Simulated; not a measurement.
Mn3GeN:
```
CELL_PARAMETERS angstrom
      3.76440     0.00000     0.00000
      0.00000     3.76440     0.00000
      0.00000     0.00000     3.76440
ATOMIC_POSITIONS crystal
  Ge 0.00000 0.00000 0.00000
  N  0.50000 0.50000 0.50000
  Mn 0.50000 0.50000 0.00000
  Mn 0.50000 0.00000 0.50000
  Mn 0.00000 0.50000 0.50000
```
The run is spin-polarised; directions of the spins, atom by atom: 0 0 ↑ ↑ ↑.

Relaxed with PBE. Special points in fractions of this cell's reciprocal vectors: Γ (0.000, 0.000, 0.000); X (0.000, 0.500, 0.000); M (0.500, 0.500, 0.000); R (0.500, 0.500, 0.500).

Q: List the band energies nearest the Fermi level at these points for DFT-PBE with PAW potentials.

A: In eV from the Fermi level; about four levels below and three above (degenerate sets whole), none deeper than 8.9 eV; points with the same levels are listed once.

```json
[
 {"k": "Γ ↑", "below": "-1.28 -1.28 -1.28 -0.75 -0.75", "above": "0.27 0.27 0.27"},
 {"k": "X ↑", "below": "-1.20 -1.20 -0.87 -0.32", "above": "0.22 0.22 0.49"},
 {"k": "M ↑", "below": "-0.93 -0.82 -0.78 -0.72", "above": "0.81 0.81 0.91"},
 {"k": "R ↑", "below": "-1.90 -1.90 -1.90 -0.91 -0.91", "above": "0.37 0.39 0.39 0.39"},
 {"k": "Γ ↓", "below": "-3.18 -3.18 -3.18 -0.06 -0.06", "above": "0.07 0.07 0.07"},
 {"k": "X ↓", "below": "-0.39 -0.28 -0.28 -0.19", "above": "0.29 0.78 0.78"},
 {"k": "M ↓", "below": "-1.35 -1.35 -0.64 -0.36 -0.01", "above": "0.57 0.72 1.39"},
 {"k": "R ↓", "below": "-1.77 -1.77 -1.77 -1.31 -1.31 -1.31", "above": "0.61 0.61 1.09 1.09 1.09"}
]
```

Space group Pm-3m (anti-perovskite). The start of the workflow was typed in or built on a structure type; neither database checked (COD, Materials Project) lists it. Its standing as an ambient phase is unchecked. The PBE relaxation kept the symmetry of its start; whether a distortion lowers the energy is not shown. Spin order of the final state: ferromagnetic, the only order run, not a proven ground state. No Hubbard U is applied. Scalar-relativistic: spin–orbit coupling is off unless named, which matters more the heavier the elements.

Potentials: the later of the program's two PAW sets.
